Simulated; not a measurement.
## Screening candidate structures of B6C

Computed with DFT PBE, scalar-relativistic, plane waves, PAW. Each cell gets a short relaxation within its symmetry: 420 eV, a coarse mesh through Γ, smearing of 0.2 eV, at most 16 steps to 0.08 eV/Å and 0.8 GPa. No spin polarisation. Energies are free energies per atom, good to about 0.1 eV/atom between metallic cells, end volumes are rough, and groups of ends are read at 0.1 Å.

The candidates are structure types from databases with the species swapped, cells proposed by chemical analogy and random cells on Wyckoff sites, with guessed sizes.

```
 #                    made from                                       sites  V start (Å³/atom)
 1           random sites (R3m)                                 B 18c; C 3a               10.1
 2             KB6 cell (Pm-3m)                                  B 6e; C 1b                7.6
 3        random sites (I4/mmm)                              B 8h, 4d; C 2a                9.9
 4         random sites (Im-3m)                                 B 12d; C 2a               10.5
 5          random sites (Fmm2)                          B 8c, 8c, 8c; C 4a                9.7
 6          random sites (P6/m)                                  B 6k; C 1a                8.1
 7            SiB6 cell (Pm-3m)                                  B 6f; C 1a                9.7
 8           TcF6 cell (I4/mmm)                              B 8i, 4e; C 2a               11.3
 9        random sites (P6/mmm)                                  B 6k; C 1b               10.4
10   proposed by analogy (R-3m)                            B 18h, 18h; C 6c                7.9
11          random sites (Immm)                          B 8l, 2b, 2a; C 2c                9.9
12   proposed by analogy (C2/m)                      B 8j, 4i, 4i, 8j; C 4i                8.0
13           random sites (R-3)                                 B 18f; C 3b                8.4
14        random sites (P4/mmm)                      B 2g, 2e, 1d, 1c; C 1a                8.5
15          random sites (Immm)                              B 8l, 4j; C 2c                9.5
16          random sites (I4mm)                          B 8c, 2a, 2a; C 2a                8.6
17          random sites (C222)                              B 8l, 4h; C 2b                9.4
18        random sites (P6/mmm)                              B 3g, 3f; C 1b                9.8
19             SF6 cell (Im-3m)                                 B 12e; C 2a                8.6
20          random sites (P3m1)                      B 1c, 3d, 1a, 1c; C 1a                9.4
21  proposed by analogy (Pm-3m)                                  B 6f; C 1a                8.0
22   proposed by analogy (R-3m)                            B 18h, 18h; C 6c                7.7
23           Zn6Mo cell (Fm-3m)                                 B 24d; C 4a                8.8
24        random sites (P6/mmm)                                  B 6m; C 1b                8.6
25            random sites (Cm)                      B 2a, 2a, 4b, 4b; C 2a                9.4
26        random sites (I4/mmm)                              B 8f, 4e; C 2b                8.7
27         random sites (P-6m2)                                  B 6n; C 1f                9.8
28            Ti6O cell (P-31m)                                  B 6k; C 1a                9.6
29        random sites (P4/mmm)                              B 4i, 2g; C 1d               10.3
30          random sites (Pmmm)                              B 2r, 4u; C 1h               10.0
31         random sites (P-3m1)                                  B 6i; C 1a                9.1
32     proposed by analogy (Cm)  B 2a, 2a, 2a, 2a, 4b, 4b, 4b, 4b; C 2a, 2a                8.0
33        random sites (P6/mmm)                                  B 6i; C 1a                8.6
34           SmC6 cell (P6/mmm)                                  B 6k; C 1a                6.8
```

Problem. Which candidates end lowest after the short relaxation, and how do the others rank?

Solution. The lowest end has space group R-3m (No. 166) and 7.8 Å³/atom; only candidate 22 reaches it. The lowest start before relaxing, candidate 22, is that one. 2 other ends lie within 0.1 eV/atom of it, so the top isn't resolved yet.

```csv
#,E start (eV/atom),E end (eV/atom),end group,V end (Å³/atom),finished,same end as
22,0.04,0.00,R-3m,7.8,yes,-
10,0.18,0.05,R-3m,7.2,yes,-
32,0.21,0.08,Cm,7.2,yes,-
12,0.39,0.22,C2/m,7.7,yes,-
29,3.21,0.59,P4/mmm,6.9,stopped early,-
16,2.44,0.63,I4mm,7.5,yes,-
25,2.16,0.70,Cm,7.2,stopped early,-
5,3.40,0.75,Fmmm,9.8,stopped early,-
11,2.22,0.78,Immm,7.3,yes,-
30,2.70,0.86,Pmmm,8.3,stopped early,-
13,1.96,0.86,R-3m,7.5,stopped early,-
20,2.20,0.94,P3m1,7.2,stopped early,-
9,15.30,0.95,P6/mmm,9.4,yes,-
1,3.40,0.96,R-3m,8.5,yes,-
17,2.40,0.99,C222,7.2,stopped early,-
27,4.93,1.00,P-6m2,7.5,yes,-
26,1.61,1.00,I4/mmm,10.1,stopped early,-
3,1.70,1.08,I4/mmm,6.7,yes,-
6,6.29,1.13,P6/m,8.2,stopped early,-
18,1.41,1.18,P6/mmm,10.6,yes,-
15,1.75,1.20,Immm,6.5,yes,-
28,2.17,1.28,P-31m,6.4,yes,-
31,2.73,1.32,P6/mmm,8.2,stopped early,-
34,6.36,1.36,P6/mmm,8.6,yes,-
24,3.22,1.37,P6/mmm,9.4,yes,-
7,1.50,1.40,Pm-3m,10.0,yes,-
2,1.78,1.40,Pm-3m,10.0,yes,7
21,1.66,1.40,Pm-3m,10.0,yes,7
14,2.25,1.63,P4/mmm,8.2,yes,-
23,2.03,1.63,Fm-3m,6.4,yes,-
33,2.93,1.77,P6/mmm,8.2,yes,-
8,2.57,1.79,I4/mmm,8.4,yes,-
19,2.95,1.79,Im-3m,7.8,yes,-
4,1.99,1.85,Im-3m,8.7,yes,-
```

Energies count from the lowest end; groups are read at 0.1 Å. Cells stopped early, at the step cap or the time limit, are upper bounds. Ends are matched loosely, so a merged end can be a slightly distorted copy, and ends listed apart can be strained forms of one structure.

The runs shown took about 18 CPU minutes on Arm Neoverse V1, a shared host. Some structure types and database cells were kept out of the candidates from the start, so a known form may be missing.
